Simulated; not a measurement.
Phonons of a relaxed structure of TaRu by density-functional perturbation theory (low response-accuracy setting, no LO–TO term) at Γ and zone-boundary points with q components 0 or ½ of the primitive reciprocal vectors. The numbers are results of PBEsol (plane waves to 420 eV, PAW, scalar-relativistic), not measurements. Γ-centred k-mesh 10×10×16, Fermi–Dirac smearing 0.05 eV. The values are rounded to 5 cm⁻¹; in metals and narrow-gap cells they move by 10 % and more with mesh and smearing.

```
CELL_PARAMETERS angstrom
      3.05053    -3.36982     0.00000
      3.05053     3.36982     0.00000
      0.00000     0.00000     3.01276
ATOMIC_POSITIONS crystal
  Ru 0.77067 0.22933 0.50000
  Ru 0.22933 0.77067 0.50000
  Ta 0.26374 0.26374 0.00000
  Ta 0.73626 0.73626 0.00000
```

Space group Cmmm (No. 65), AFLOW prototype AB_oC8_65_j_g (as in VIr).

Q: Are there soft modes? Where, and how strong?

A: It is dynamically unstable: imaginary modes at S (½, 0, 0) (45i cm⁻¹).

Q: Give the phonon wavenumbers.

A: 
```json
[
 {"q": "Γ", "wavenumbers (cm⁻¹; i marks imaginary)": "0 (×3), 95, 105, 125, 130, 150, 160, 165, 200, 210"},
 {"q": "S (½, 0, 0)", "wavenumbers (cm⁻¹; i marks imaginary)": "45i, 50, 70, 85, 120, 135, 145 (×2), 155, 175, 185 (×2)"},
 {"q": "Y (½, ½, 0)", "wavenumbers (cm⁻¹; i marks imaginary)": "80 (×2), 90, 95, 105, 115, 130 (×2), 165, 175, 195, 210"},
 {"q": "Z (0, 0, ½)", "wavenumbers (cm⁻¹; i marks imaginary)": "90, 105, 110, 145 (×2), 160, 165, 185, 200, 205, 210 (×2)"}
]
```

Q: The atoms are displaced along the most unstable mode at S (½, 0, 0) (largest move 0.15 Å) and cell and atoms are relaxed. What results?

A: The pattern moves Ru by 1.00, Ta by 0.77 (largest amplitude of each element, relative to the largest of all) and lowers the symmetry to P2/m (No. 10) in a cell of 8 atoms. On relaxation it does not go back: it reaches P2/m (No. 10), 0.01 eV/atom below the parent; volume +0.1 %.

```cif
data_Ru4Ta4
_chemical_formula_sum 'Ru4 Ta4'
_space_group_name_H-M_alt 'P2/m'
_space_group_IT_number 10
_space_group_name_Hall '-P 2y'
_cell_length_a 4.53254
_cell_length_b 3.04724
_cell_length_c 9.00045
_cell_angle_alpha 90.000
_cell_angle_beta 94.336
_cell_angle_gamma 90.000
loop_
_space_group_symop_operation_xyz
  'x, y, z'
  '-x, -y, -z'
  '-x, y, -z'
  'x, -y, z'
loop_
_atom_site_label
_atom_site_type_symbol
_atom_site_symmetry_multiplicity
_atom_site_Wyckoff_symbol
_atom_site_fract_x
_atom_site_fract_y
_atom_site_fract_z
_atom_site_occupancy
Ru1 Ru 2 n 0.26585 0.50000 0.62126 1
Ru2 Ru 2 n 0.20660 0.50000 0.14036 1
Ta1 Ta 2 m 0.23333 0.00000 0.37426 1
Ta2 Ta 2 m 0.71259 0.00000 0.11410 1
```

No spin polarisation in the result.

The first start was generated by placing the elements on the sites of a structure type. Materials Project lists a structure of TaRu in the same space group, Cmmm (No. 65); the sites were not compared with it, nor with measured phases.
